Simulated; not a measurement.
Gd (hcp (Mg type), space group No. 194) at seven volumes, the unnamed program at the PBE+D3(BJ) level (PAW), shape and atoms relaxed at each. One row is withheld.

```json
[
 {"V (Å³/atom)": "27.955", "P (GPa)": "4.07"},
 {"V (Å³/atom)": "28.876", "P (GPa)": "2.53"},
 {"V (Å³/atom)": "29.798", "P (GPa)": "1.18"},
 {"V (Å³/atom)": "30.719", "P (GPa)": "0.00"},
 {"V (Å³/atom)": "31.641", "P (GPa)": "-1.04"},
 {"V (Å³/atom)": "32.562", "P (GPa)": "-1.94"},
 {"V (Å³/atom)": "33.484", "P (GPa)": "?"}
]
```

Task: Fit the shown pressures and predict the withheld one.

Result: P = (3/2)B₀(x^(7/2) − x^(5/2))[1 + (3/4)(B′ − 4)(x − 1)] with x = (V₀/V)^(2/3). Least squares on the six rows gives V₀ = 30.718 Å³/atom, B₀ = 36.8 GPa, B′ = 3.41. At V = 33.484, x = 0.9441 and P = -2.74 GPa. The run itself gave -2.74 GPa.

Space group P6_3/mmc (hcp (Mg type)). The cell was relaxed with PBE+D3(BJ) under the symmetry of its start, as lowered by the spin order. The final state is antiferromagnetic, chosen from 5 collinear starts compared on coarse meshes (ties went to the first, and starts can fall back to one state), not a proven ground state. Textbook magnetic order: ferromagnetic. The 4f shell is in the valence, and the state reached may lie above the lowest one. No Hubbard U is applied. The pairwise dispersion correction was not fitted to metals. Scalar-relativistic: spin–orbit coupling is off unless named, which matters more the heavier the elements.

Potentials: the later of the program's two PAW sets.
